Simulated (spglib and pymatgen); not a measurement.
# MoAs$_{2}$ structure problem

Space group C2/m (No. 12); a = 9.0700 Å, b = 3.3246 Å, c = 7.7487 Å, α = γ = 90.00°, β = 119.36°

```csv
atom,site,symmetry,x,y,z
Mo,4i,m,0.3460,0.0000,0.2977
As,4i,m,0.1457,0.5000,0.0317
As,4i,m,0.0971,0.0000,0.3948
```

Problem. List the spots of the zero-order Laue zone for the beam along [111].

Solution. one of each Friedel pair, out to 0.98 1/Å (kinematic intensities, thin crystal, no double diffraction; above 0.5 % of the strongest):

```json
[
 {"hkl": "2 0 -2", "g (1/Å)": "0.280", "d (Å)": "3.575", "I (%)": "13"},
 {"hkl": "1 -1 0", "g (1/Å)": "0.326", "d (Å)": "3.065", "I (%)": "21"},
 {"hkl": "1 1 -2", "g (1/Å)": "0.397", "d (Å)": "2.520", "I (%)": "83"},
 {"hkl": "3 -1 -2", "g (1/Å)": "0.460", "d (Å)": "2.172", "I (%)": "100"},
 {"hkl": "4 0 -4", "g (1/Å)": "0.559", "d (Å)": "1.788", "I (%)": "0.6"},
 {"hkl": "3 1 -4", "g (1/Å)": "0.604", "d (Å)": "1.655", "I (%)": "20"},
 {"hkl": "2 -2 0", "g (1/Å)": "0.653", "d (Å)": "1.532", "I (%)": "3.1"},
 {"hkl": "5 -1 -4", "g (1/Å)": "0.688", "d (Å)": "1.452", "I (%)": "2.3"},
 {"hkl": "4 -2 -2", "g (1/Å)": "0.747", "d (Å)": "1.338", "I (%)": "34"},
 {"hkl": "2 2 -4", "g (1/Å)": "0.794", "d (Å)": "1.260", "I (%)": "33"},
 {"hkl": "6 0 -6", "g (1/Å)": "0.839", "d (Å)": "1.192", "I (%)": "3.0"},
 {"hkl": "5 1 -6", "g (1/Å)": "0.854", "d (Å)": "1.171", "I (%)": "99"},
 {"hkl": "6 -2 -4", "g (1/Å)": "0.921", "d (Å)": "1.086", "I (%)": "36"},
 {"hkl": "7 -1 -6", "g (1/Å)": "0.945", "d (Å)": "1.059", "I (%)": "26"},
 {"hkl": "1 -3 2", "g (1/Å)": "0.977", "d (Å)": "1.023", "I (%)": "24"},
 {"hkl": "3 -3 0", "g (1/Å)": "0.979", "d (Å)": "1.022", "I (%)": "30"}
]
```

Coordinates from mp-1337 of the Materials Project (computed, not measured). By spglib and pymatgen, symprec 0.01 Å.
